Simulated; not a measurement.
# How far is this Mg5Se2 from the hull?

The calculation used an electronic-structure code, DFT PBE, scalar-relativistic, plane waves, PAW. All cells share a 420 eV cutoff and Γ-centred k meshes spaced about 0.3 Å⁻¹ or finer (0.25 for metals, 2π included). No spin polarisation.

Formation energies are uncorrected and refer to the elements' standard structures at the same level.

All energies are static (0 K, no zero-point motion). The reference form of Se is held partly by dispersion forces, which this level lacks.

The competitors are the elements and 3 reference phases of this chemical system (from databases or known types: Mg5Se, MgSe, MgSe2), relaxed at the same level; other known phases may be missing.

The candidate was reached from: a cell proposed by chemical analogy.

```cif
data_structure
_symmetry_space_group_name_H-M 'P 1'
_symmetry_Int_Tables_number 1
_cell_length_a 14.0576
_cell_length_b 14.0576
_cell_length_c 14.0576
_cell_angle_alpha 15.268
_cell_angle_beta 15.268
_cell_angle_gamma 15.268
_cell_volume 167.82
loop_
_atom_site_label
_atom_site_type_symbol
_atom_site_fract_x
_atom_site_fract_y
_atom_site_fract_z
_atom_site_occupancy
Mg1 Mg 0.58832 0.58832 0.58832 1
Mg2 Mg 0.00000 0.00000 0.00000 1
Mg3 Mg 0.41168 0.41168 0.41168 1
Mg4 Mg 0.13727 0.13727 0.13727 1
Mg5 Mg 0.86273 0.86273 0.86273 1
Se1 Se 0.29408 0.29408 0.29408 1
Se2 Se 0.70592 0.70592 0.70592 1
```

Problem. Into what would it decompose?

Solution. Its formation energy is -0.552 eV/atom. The lowest competing mixture at this composition is this:

```tsv
phase	space group	source	share of atoms	ΔE_f (eV/atom)
Mg	-	element	0.4286	-0.0019
MgSe	P6_3mc (No. 186)	Materials Project	0.5714	-1.261
```

The lowest database cell of Mg (-0.0019) lies slightly below the reference, hence the non-zero entry.

The mixture lies at -0.721 eV/atom, and the candidate lies 169 meV/atom above it (170 meV/atom from unrounded values). The candidate matches no cell in the subsets of the Crystallography Open Database and the Materials Project at hand. It is metastable at best. Phonons aren't part of this comparison.
